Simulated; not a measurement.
SrZn₂Sb₂ in space group P-3m1 (No. 164; Sr on 1a, Zn on 2d, Sb on 2d) at seven volumes, PBE (plane waves, PAW), shape and atoms relaxed at each. One row is withheld.

```json
[
 {"V (Å³/atom)": "25.369", "P (GPa)": "4.86"},
 {"V (Å³/atom)": "26.205", "P (GPa)": "2.98"},
 {"V (Å³/atom)": "27.041", "P (GPa)": "1.37"},
 {"V (Å³/atom)": "27.878", "P (GPa)": "0.00"},
 {"V (Å³/atom)": "28.714", "P (GPa)": "-1.17"},
 {"V (Å³/atom)": "29.550", "P (GPa)": "-2.16"},
 {"V (Å³/atom)": "30.387", "P (GPa)": "?"}
]
```

Question: Fit the shown pressures and predict the withheld one.

Answer: P = (3/2)B₀(x^(7/2) − x^(5/2))[1 + (3/4)(B′ − 4)(x − 1)] with x = (V₀/V)^(2/3). Least squares on the six rows gives V₀ = 27.879 Å³/atom, B₀ = 42.1 GPa, B′ = 4.29. At V = 30.387, x = 0.9442 and P = -3.02 GPa. The run itself gave -3.00 GPa.

The first step of the workflow began from a Materials Project structure, measured or hypothetical; the Crystallography Open Database files this formula in space group No. 164, but the cells were not matched. Its standing as an ambient phase is unchecked. The cell was relaxed with PBE under the symmetry of its start; of distortions, only those at the zone centre were tested. Spin–orbit coupling is left out wherever it is not named.

Potentials: the later of the program's two PAW sets.
